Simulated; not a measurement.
BaGaSiH:
```
BaGaSiH
1.0
    4.21031     0.00000     0.00000
   -2.10515     3.64623     0.00000
    0.00000     0.00000     5.03273
Ba Ga Si H
1 1 1 1
Cartesian
  0.00000   0.00000   5.02666
  2.10515   1.21541   2.70464
  0.00000   2.43082   2.29994
  2.10515   1.21541   4.43132
```

Relaxed with LDA. Special points in fractions of this cell's reciprocal vectors: Γ (0.000, 0.000, 0.000); M (0.500, 0.000, 0.000); K (0.333, 0.333, 0.000); A (0.000, 0.000, 0.500); L (0.500, 0.000, 0.500); H (0.333, 0.333, 0.500).

**Question.** List the band energies nearest the valence-band maximum at these points for the unnamed program at the LDA level (PAW).

**Answer.** In eV from the valence-band maximum; about four levels below and three above (degenerate sets whole), none deeper than 8.9 eV; points with the same levels are listed once.

```json
[
 {"k": "Γ", "below": "-4.11 -1.02 -0.73 -0.73", "above": "0.64 3.24 3.24"},
 {"k": "M", "below": "-6.72 -3.33 -1.51 -0.71", "above": "0.45 2.05 3.13"},
 {"k": "K", "below": "-6.71 -3.63 -2.95 -0.93", "above": "0.94 2.68 3.88"},
 {"k": "A", "below": "-5.49 -0.28 -0.28 -0.02", "above": "0.92 1.65 1.65"},
 {"k": "L", "below": "-5.92 -3.57 -2.09 -0.87", "above": "1.60 3.47 4.11"},
 {"k": "H", "below": "-7.12 -3.20 -2.60 -0.54", "above": "3.38 4.13 4.25"}
]
```

Space group P3m1. The workflow started from a Materials Project entry (that database holds measured and hypothetical structures alike); the Crystallography Open Database files this formula in space group No. 156, but the cells were not matched. Its standing as an ambient phase is unchecked. The LDA relaxation kept the symmetry of its start; phonons on a q-mesh show no instability. Spin–orbit coupling is left out wherever it is not named.

Potentials: the later of the program's two PAW sets.
